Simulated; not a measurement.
AgI:
```
AgI
1.0
    0.00000     3.28824     3.28824
    3.28824     0.00000     3.28824
    3.28824     3.28824     0.00000
Ag I
1 1
Direct
  0.00000   0.00000   0.00000
  0.25000   0.25000   0.25000
```

Tensor components refer to the Cartesian frame of this cell.

Question: Give the high-frequency dielectric tensor and the Born effective charge tensors of the independent atoms from DFPT, plane-wave PAW r²SCAN.

Answer: 
ε∞:
```
4.63  0.00  0.00
0.00  4.63  0.00
0.00  0.00  4.63
```
Z* of atom 1 (Ag), rows: field, columns: displacement, in e:
```
1.23  0.00  0.00
0.00  1.23  0.00
0.00  0.00  1.23
```
Z* of atom 2 (I), rows: field, columns: displacement, in e:
```
-1.23   0.00   0.00
 0.00  -1.23   0.00
 0.00   0.00  -1.23
```

Static charges for comparison (Bader): Ag1 +0.35, I2 -0.35 e. Born charges measure polarisation by displacement and can exceed these by far.

Space group F-43m (zinc blende). The cell was relaxed with r²SCAN under the symmetry of its start; phonons on a q-mesh show no instability. The run is not spin-polarised. Scalar-relativistic: spin–orbit coupling is off unless named, which matters more the heavier the elements.

Potentials: the later of the program's two PAW sets.
